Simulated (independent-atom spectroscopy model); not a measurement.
Simulated characterisation of HfN

Density 13.8 g/cm³ (nominal value); formula mass 193 g/mol; mass fractions Hf 92.7 %, N 7.3 %.

**Electron mean free paths.** Calculated: TPP-2M for λ, Dirac partial waves of free atoms for elastic scattering, and the effective attenuation length L = λ(1 − 0.738 ω), ω being the single-scattering albedo. The TPP-2M gap parameter is set to 0, which shortens the paths if the solid is an insulator. Both formulas are extrapolated above 2 keV.

TPP-2M valence count per formula unit: 9; free-electron plasmon energy 23.1 eV.

```
energy (eV)  inelastic λ (nm)  elastic (nm)  transport (nm)  albedo  attenuation length (nm)
        200             0.573         0.257            1.52   0.274                    0.457
        500             0.968         0.453            1.98   0.329                    0.734
        793              1.33         0.584            2.66   0.334                     1.00
       1200              1.80         0.734            3.83   0.320                     1.37
       2000              2.66         0.979            6.58   0.288                     2.09
       5000              5.53          1.67            21.1   0.207                     4.68
       9660              9.54          2.48            53.4   0.151                     8.47
      10000              9.82          2.53            56.1   0.149                     8.74
```

**X-ray optical constants.** With n = 1 − δ + iβ, δ and β are computed by summing Henke factors over the formula unit; they are rough near edges. The attenuation length counts photoabsorption alone, and no critical angle is given where β exceeds 0.3 δ.

```
hν (eV)          δ          β  attenuation length (μm)  critical angle (°)
  91.84  5.636e-02  3.881e-02                   0.0277                   –
    152  2.240e-02  1.976e-02                   0.0329                   –
  929.7  1.723e-03  6.033e-04                    0.176                   –
   1230  9.709e-04  2.570e-04                    0.312                2.52
 1253.6  9.295e-04  2.423e-04                    0.325                2.47
 2293.2  3.569e-04  1.736e-04                    0.248                   –
   2550  3.072e-04  1.280e-04                    0.302                   –
   3040  2.332e-04  7.308e-05                    0.444                   –
 4510.8  1.099e-04  1.863e-05                     1.17               0.849
 5414.7  7.618e-05  9.884e-06                     1.84               0.707
```

The total electron density is 3.41 per Å³.

**Photon attenuation.** Mixture-rule values, computed from tabulated elemental coefficients (Elam et al. 2002): photoabsorption, coherent and incoherent scattering.

```tsv
hν (keV)	μ/ρ (cm²/g)	half-value layer (mm)	photo (%)	coherent (%)	incoherent (%)
4.71	551.9	0.000910	98.7	1.3	0.0
10	213.7	0.00235	98.1	1.9	0.0
15	119.7	0.00420	97.8	2.2	0.1
17.48	80.23	0.00626	97.2	2.7	0.1
40	9.128	0.0550	91.2	7.7	1.1
41.1	8.498	0.0591	90.8	8.0	1.2
59.54	3.247	0.155	85.1	11.7	3.3
200	0.6894	0.729	79.5	6.8	13.7
318	0.2609	1.93	60.7	7.6	31.6
356	0.2138	2.35	55.3	7.5	37.2
```

**Photoelectron survey.** Peak areas are calculated for a homogeneous solid (computed cross sections, dipole angular factors, TPP-2M paths, tabulated binding energies of the elements, no chemical shifts). The TPP-2M gap parameter is set to 0, which shortens the paths if the solid is an insulator. Listed are full shells bound by more than 14 eV, with kinetic energy above 150 eV and area above 1 % of the strongest (a doublet is listed only if both partners pass the cuts on binding and kinetic energy, and then whole if its stronger partner passes 1 %); Auger lines and the 2s levels of N, O and F are left out, and shallow levels are bands in real solids.

Conditions: photon energy 1486.7 eV, 54.7° between source and analyser.

```tsv
binding energy (eV)	assignment	relative intensity
14.2	Hf 4f7/2	52.3
15.9	Hf 4f5/2	41.2
29.9	Hf 5p3/2	8.7
38.0	Hf 5p1/2	4.0
64.2	Hf 5s	4.2
211.5	Hf 4d5/2	100.0
220.0	Hf 4d3/2	68.8
380.7	Hf 4p3/2	50.2
401.6	N 1s	18.0
438.2	Hf 4p1/2	20.2
538.0	Hf 4s	16.4
```

**Electron-excited X-ray lines.** Calculated thin-foil intensities (RBEB ionisation, xraylib yields and rates) for an ideal detector. Only a fixed set of main lines is modelled (Kα, Kβ; from Sc Lℓ, Lη, Lα, Lβ1-4,6,15, Lγ1-3; from Gd Mα and Mβ, which are rough), and Siegbahn partners within 80 eV are merged at their weighted mean. Lines under 0.5 % are left out.

Conditions: 60 keV beam, spectrum up to 20 keV.

```
energy (keV)  assignment  relative intensity
       0.392     N Kα1,2                28.0
       1.645    Hf Mα1,2               100.0
       1.699       Hf Mβ                29.5
       6.960       Hf Lℓ                 1.9
       7.893    Hf Lα1,2                41.5
       8.905      Hf Lβ4                 3.2
       9.023      Hf Lβ1                17.1
       9.163      Hf Lβ3                 4.1
       9.346   Hf Lβ2,15                 7.2
      10.516      Hf Lγ1                 3.1
      10.866    Hf Lγ2,3                 1.8
```

**Electron mean free paths.** Computed with TPP-2M (inelastic) and free-atom Dirac partial waves (elastic, transport); the effective attenuation length for overlayers is L = λ(1 − 0.738 ω) with albedo ω = λ/(λ + λ_tr). The TPP-2M gap parameter is set to 0, which shortens the paths if the solid is an insulator. Both formulas are extrapolated above 2 keV.

TPP-2M valence count per formula unit: 9; free-electron plasmon energy 23.1 eV.

```tsv
energy (eV)	inelastic λ (nm)	elastic (nm)	transport (nm)	albedo	attenuation length (nm)
200	0.573	0.257	1.52	0.274	0.457
494	0.961	0.449	1.97	0.328	0.729
536	1.01	0.470	2.06	0.330	0.767
1000	1.57	0.663	3.19	0.330	1.19
1200	1.80	0.734	3.83	0.320	1.37
2000	2.66	0.979	6.58	0.288	2.09
3000	3.66	1.24	10.8	0.253	2.97
8000	8.15	2.21	41.0	0.166	7.15
```

**Photoelectron survey.** Peak areas are calculated for a homogeneous solid (computed cross sections, dipole angular factors, TPP-2M paths, tabulated binding energies of the elements, no chemical shifts). The TPP-2M gap parameter is set to 0, which shortens the paths if the solid is an insulator. At this photon energy non-dipole terms are ignored and TPP-2M is extrapolated. Listed are full shells bound by more than 14 eV, with kinetic energy above 150 eV and area above 1 % of the strongest (a doublet is listed only if both partners pass the cuts on binding and kinetic energy, and then whole if its stronger partner passes 1 %); Auger lines and the 2s levels of N, O and F are left out, and shallow levels are bands in real solids.

Conditions: photon energy 9251.7 eV, 45° between source and analyser.

Peaks as binding energy (eV) (assignment, relative intensity): 29.9 (Hf 5p3/2, 3.6), 38.0 (Hf 5p1/2, 2.3), 64.2 (Hf 5s, 2.6), 211.5 (Hf 4d5/2, 14.9), 220.0 (Hf 4d3/2, 11.2), 380.7 (Hf 4p3/2, 26.2), 401.6 (N 1s, 1.4), 438.2 (Hf 4p1/2, 16.0), 538.0 (Hf 4s, 14.4), 1662.0 (Hf 3d5/2, 66.4), 1716.0 (Hf 3d3/2, 49.2), 2107.0 (Hf 3p3/2, 100.0), 2365.0 (Hf 3p1/2, 57.8), 2601.0 (Hf 3s, 45.0).

**X-ray optical constants.** With n = 1 − δ + iβ, δ and β are computed by summing Henke factors over the formula unit; they are rough near edges. The attenuation length counts photoabsorption alone, and no critical angle is given where β exceeds 0.3 δ.

| hν (eV) | δ | β | attenuation length (μm) | critical angle (°) |
| --- | --- | --- | --- | --- |
| 91.84 | 5.636e-02 | 3.881e-02 | 0.0277 | – |
| 165 | 1.973e-02 | 1.781e-02 | 0.0336 | – |
| 183 | 1.697e-02 | 1.563e-02 | 0.0345 | – |
| 232 | 1.248e-02 | 1.117e-02 | 0.0381 | – |
| 392.4 | 5.922e-03 | 4.279e-03 | 0.0588 | – |
| 929.7 | 1.723e-03 | 6.033e-04 | 0.176 | – |
| 5360 | 7.776e-05 | 1.024e-05 | 1.80 | 0.715 |
| 6403.8 | 5.409e-05 | 5.495e-06 | 2.80 | 0.596 |
| 12398.4 | 1.464e-05 | 2.165e-06 | 3.68 | 0.310 |
| 17479.3 | 7.661e-06 | 6.249e-07 | 9.03 | 0.224 |
| 22162.9 | 4.778e-06 | 2.606e-07 | 17.1 | 0.177 |

The total electron density is 3.41 per Å³.
